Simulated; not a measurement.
GeSe:
```yaml
crystal:
  lattice:
    - [8.39165, 0.00000, 0.00000]
    - [0.00000, 3.79743, 0.00000]
    - [0.00000, 0.00000, 5.94371]
  atoms:
    - { symbol: Ge, position: [0.50887, 0.25000, 0.76425] }
    - { symbol: Ge, position: [0.00887, 0.25000, 0.73575] }
    - { symbol: Ge, position: [0.49113, 0.75000, 0.23575] }
    - { symbol: Ge, position: [0.99113, 0.75000, 0.26425] }
    - { symbol: Se, position: [0.82578, 0.25000, 0.09211] }
    - { symbol: Se, position: [0.32578, 0.25000, 0.40789] }
    - { symbol: Se, position: [0.17422, 0.75000, 0.90789] }
    - { symbol: Se, position: [0.67422, 0.75000, 0.59211] }
```

Relaxed with HSE06. Special points in fractions of this cell's reciprocal vectors: Γ (0.000, 0.000, 0.000); X (0.500, 0.000, 0.000); S (0.500, 0.500, 0.000); Y (0.000, 0.500, 0.000); Z (0.000, 0.000, 0.500); U (0.500, 0.000, 0.500); R (0.500, 0.500, 0.500); T (0.000, 0.500, 0.500).

List the band energies nearest the valence-band maximum at these points for DFT-HSE06 with PAW potentials.

In eV from the valence-band maximum; about four levels below and three above (degenerate sets whole), none deeper than 8.9 eV; points with the same levels are listed once.

| k | below | above |
|---|---|---|
| Γ | -1.86 -1.70 -1.26 0.00 | 2.02 2.29 2.39 |
| X | -1.42 -1.42 -0.33 -0.33 | 1.40 1.40 2.90 2.90 |
| S | -2.65 -2.65 -2.65 -2.65 | 1.33 1.33 1.33 1.33 |
| Y | -3.15 -3.15 -2.18 -2.18 | 2.37 2.37 2.64 2.64 |
| Z | -1.82 -1.82 -1.23 -1.23 | 1.10 1.10 2.12 2.12 |
| U | -1.51 -1.51 -1.43 -1.43 | 1.15 1.15 2.71 2.71 |
| R | -1.76 -1.76 -1.76 -1.76 | 2.83 2.83 2.83 2.83 |
| T | -2.17 -2.17 -1.58 -1.58 | 1.16 1.16 2.42 2.42 |

Space group Pnma. Symmetry was held in the HSE06 relaxation. The cell was generated from the MnP prototype and isn't that of ordinary layered GeSe (the α phase). Its volume grew by 45 % from that start over a PBEsol and then the HSE06 relaxation. The hybrid was solved on a coarse mesh, the path and, where they were found, the r²SCAN edge points; its band edges are the extreme levels among these. Spin–orbit coupling is left out wherever it is not named.

Potentials: the later of the program's two PAW sets.
